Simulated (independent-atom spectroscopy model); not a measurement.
## Ho₁₀Si₁₇: ion backscattering

Material: Ho₁₀Si₁₇, density 6.747 g/cm³ (from a DFT-relaxed cell). Calculated for a thin film: kinematic factor at the mean atomic weight, Rutherford cross section in the laboratory frame with L'Ecuyer screening, area = atoms × cross section. Energy loss, isotope splitting and nuclear resonances are left out, resolution is ideal, and atoms about as light as the ion give no peak.

Conditions: 1 MeV ⁴He ions, scattering angle 170°.

```
energy (keV)  assignment  relative intensity  kinematic factor  cross section (b/sr)
         566          Si                 7.3            0.5657                 0.987
         908          Ho               100.0            0.9081                  23.0
```

**Question.** How do the shares of the listed intensity compare with the atomic fractions?

**Answer.** Ho: 93.2 % of the intensity, 37.0 % of the atoms; Si: 6.8 % of the intensity, 63.0 % of the atoms. The Rutherford cross section grows roughly as Z².
